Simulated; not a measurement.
NbRu:
```
NbRu
1.0
    3.05795     0.00000     0.00000
    0.00000     3.05795     0.00000
    0.00000     0.00000     3.41789
Nb Ru
1 1
Direct
  0.00000   0.00000   0.00000
  0.50000   0.50000   0.50000
```

Relaxed with PBE. Special points in fractions of this cell's reciprocal vectors: Γ (0.000, 0.000, 0.000); X (0.000, 0.500, 0.000); M (0.500, 0.500, 0.000); Z (0.000, 0.000, 0.500); R (0.000, 0.500, 0.500); A (0.500, 0.500, 0.500).

### Question
List the band energies nearest the Fermi level at these points for DFT-PBE with spin–orbit coupling with PAW potentials.

### Answer
In eV from the Fermi level; about four levels below and three above (degenerate sets whole), none deeper than 8.9 eV; points with the same levels are listed once.

```csv
k,below,above
Γ,-2.20 -2.20 -1.37 -1.37,0.27 0.27 1.57 1.57
X,-1.07 -1.07 -0.85 -0.85,0.22 0.22 1.82 1.82
M,-4.39 -4.39 -4.35 -4.35,0.40 0.40 1.13 1.13
Z,-1.54 -1.54 -0.69 -0.69,0.20 0.20 0.44 0.44
R,-3.23 -3.23 -0.79 -0.79,0.59 0.59 0.79 0.79
A,-2.42 -2.42 -0.25 -0.25,0.44 0.44 3.01 3.01
```

Space group P4/mmm (L1₀ or tetragonal B2). The workflow started from a Materials Project entry (that database holds measured and hypothetical structures alike); the Crystallography Open Database files this formula in space group No. 123, but the cells were not matched. Its standing as an ambient phase is unchecked. The cell was relaxed with PBE under the symmetry of its start; of distortions, only those at the zone centre were tested. No spin polarisation was allowed.

Potentials: the later of the program's two PAW sets.
